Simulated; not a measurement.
CaTiO$_{3}$ (cubic perovskite)

```xyz
10
Lattice="7.6828 0.0000 0.0000 3.8414 3.8414 0.0000 0.0000 0.0000 3.8414" Properties=species:S:1:pos:R:3 pbc="T T T"
Ca     0.0000     0.0000     0.0000
Ca     3.8414     0.0000     0.0000
Ti     9.6035     1.9207     1.9207
Ti     5.7621     1.9207     1.9207
O      7.6828     1.9207     1.9207
O      3.8414     1.9207     1.9207
O      9.6035     1.9207     0.0000
O      5.7621     1.9207     0.0000
O      1.9207     0.0000     1.9207
O      5.7621     0.0000     1.9207
```

The atoms are displaced by Q × the pattern below (from a DFPT mode at M = (0.5, 0.5, 0.0), largest move 1; Q in Å), at fixed cell. (q is in reciprocal vectors of the primitive cell; the cell shown is doubled to hold the pattern.)

```tsv
atom	x	y	z
O5	1.000	0.000	0.000
O6	-1.000	0.000	0.000
O9	0.000	-1.000	0.000
O10	0.000	1.000	0.000
```

Atoms not listed stay in place.

These are PBEsol (plane waves to 420 eV, PAW, scalar-relativistic) values and carry that method's errors. k mesh 9×9×9 (Γ-centred), Fermi-Dirac smearing 0.05 eV. The energy includes the smearing's −TS. CaTiO3 is run without spin polarisation. CaTiO3 was relaxed with its symmetry unable to fall. The PAW data are the program's earlier set. This is a high-temperature form of CaTiO3. ΔE is measured from the undisplaced structure.

| Q (Å) | ΔE (meV/cell) |
|---|---|
| -0.1000 | withheld |
| -0.0833 | 283 |
| -0.0667 | 178 |
| -0.0500 | 99 |
| -0.0333 | 43 |
| -0.0167 | 11 |
| 0.0000 | 0 |
| 0.0167 | 11 |
| 0.0333 | 43 |
| 0.0500 | 99 |
| 0.0667 | 178 |
| 0.0833 | 283 |
| 0.1000 | withheld |

**Question.** Fit an even polynomial form (powers 2, 4) to the given rows and predict ΔE at Q = -0.1000.

**Answer.** Least squares on the 11 given rows: ΔE = (38740)·Q² + (294500)·Q⁴, in meV/cell with Q in Å; root-mean-square residual 0.2 meV/cell. At -0.1000 the fit gives 417 meV/cell; the calculation gives 416 meV/cell, so the extrapolation is off by 1 (+0.2 %). The quadratic term alone would give 387 meV/cell.

(For displaced atoms, the force is minus the slope of the energy, and its curvature is a force constant, which sets phonon frequencies.)
